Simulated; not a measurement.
In DFT-PBEsol with PAW potentials, WO3 in the ReO3 type structure (Pm-3m) relaxes to a = 3.799 Å. W has 6 nearest neighbours from 1.90 Å (octahedral); O has 2 nearest neighbours from 1.90 Å (linear). Against the elements it lies at -2.13 eV/atom, with no fitted shifts.

The Kohn–Sham gap is 0.58 eV (indirect). The valence maximum lies at R and the conduction minimum at Γ. HSE06 on the same cell gives 1.70 eV. Gap from PBEsol with spin–orbit coupling: 0.39 eV.

The bulk modulus is 247 GPa. The relaxed-ion elastic constants in GPa are C11 = 650, C12 = 46.0, C44 = 69.9. The elastic constants imply a Debye temperature near 600 K. Perturbation theory gives ε∞ = 9.25. Born charges are W +13.23, O -4.41 e. Bader charges are W +3.08, O -1.03 e.

The first step of the workflow began from a Materials Project structure, measured or hypothetical; the Crystallography Open Database copy checked does not list it. COD files the formula under space group No. 2, 14, 62, 129, 130, 191, so this cell is another polymorph or a model. Its standing as an ambient phase is unchecked. The PBEsol relaxation kept the symmetry of its start; whether a distortion lowers the energy is not shown. No spin polarisation was allowed. No Hubbard U is applied. The references are the lowest solids computed at this level, not always the standard phases (solids in place of the gases). Spin–orbit coupling is left out wherever it is not named.

Potentials: the later of the program's two PAW sets.
